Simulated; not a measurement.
Formation energies at 0 K from DFT-PBE with PAW potentials, against the elements in the same set-up, with no fitted corrections:

```
phase                                           ΔH_f (eV/atom)
----------------------------------------------  --------------
Sc2Al, P6_3/mmc (Sc on 2a, Sc on 2d, Al on 2c)          -0.349
ScAl2, cubic Laves (MgCu2 type)                         -0.483
ScAl, CsCl type                                         -0.448
```

### Question
Is ScAl3, Cu3Au type stable against these phases and the elements? Estimate its formation energy too.

### Answer
Its ΔH_f is -0.453 eV/atom. The lowest competing mixture is 0.75 ScAl2 + 0.25 Al (fractions of atoms) at -0.362 eV/atom, so it lies 90 meV/atom below it and is stable within this set. The full set behind this holds at least three quarters of the ordered compounds of these elements in the selection from the Crystallography Open Database that was checked; others could change the result.

Standing as an ambient phase not checked: Sc2Al, P6_3/mmc (Sc on 2a, Sc on 2d, Al on 2c); ScAl2, cubic Laves (MgCu2 type); ScAl, CsCl type. All cells were relaxed under the symmetry of their starts (and spin orders); stability against distortions was not tested throughout. Rows with no word on spin ran without spin polarisation.

Potentials: the later of the program's two PAW sets.

Formation energies count from the lowest solids of the elements computed at the same level, not from gases.
